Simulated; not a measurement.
# How far is this GePt₃ from the hull?

Level of theory: DFT PBE, scalar-relativistic, plane waves, PAW. All cells share a 420 eV cutoff and Γ-centred k meshes spaced at most about 0.3 Å⁻¹ (about 0.25 or finer for metals, 2π included). No spin polarisation.

Formation energies are uncorrected and refer to the elements' standard structures at the same level.

All energies are static (0 K, no zero-point motion). Spin–orbit coupling, which can matter for Pt, is left out.

The competitors are the elements and 6 reference phases of this chemical system (from databases or known types: Ge2Pt, Ge2Pt3, Ge3Pt2, GePt, GePt2, GePt3), relaxed at the same level; other known phases may be missing.

The candidate was reached from: Mo3Pt type (Pm-3n).

```yaml
crystal:
  lattice:
    - [5.07980, 0.00000, 0.00000]
    - [0.00000, 5.07980, 0.00000]
    - [0.00000, 0.00000, 5.07980]
  atoms:
    - { symbol: Ge, position: [0.00000, 0.00000, 0.00000] }
    - { symbol: Ge, position: [0.50000, 0.50000, 0.50000] }
    - { symbol: Pt, position: [0.25000, 0.00000, 0.50000] }
    - { symbol: Pt, position: [0.50000, 0.75000, 0.00000] }
    - { symbol: Pt, position: [0.75000, 0.00000, 0.50000] }
    - { symbol: Pt, position: [0.50000, 0.25000, 0.00000] }
    - { symbol: Pt, position: [0.00000, 0.50000, 0.75000] }
    - { symbol: Pt, position: [0.00000, 0.50000, 0.25000] }
```

Task: Where does it stand against these competitors?

Result: Not the lowest form: another structure of the same formula lies lower. Its formation energy is 0.185 eV/atom. The lowest competing phase at this composition is this:

| phase | space group | source | share of atoms | ΔE_f (eV/atom) |
| --- | --- | --- | --- | --- |
| GePt3 | C2/m (No. 12) | Materials Project | 1.0000 | -0.317 |

The candidate lies 0.50 eV/atom above this phase. The candidate matches no cell in the subsets of the Crystallography Open Database and the Materials Project at hand. A phase this far over the hull is unlikely to be made. It has the A15 type.
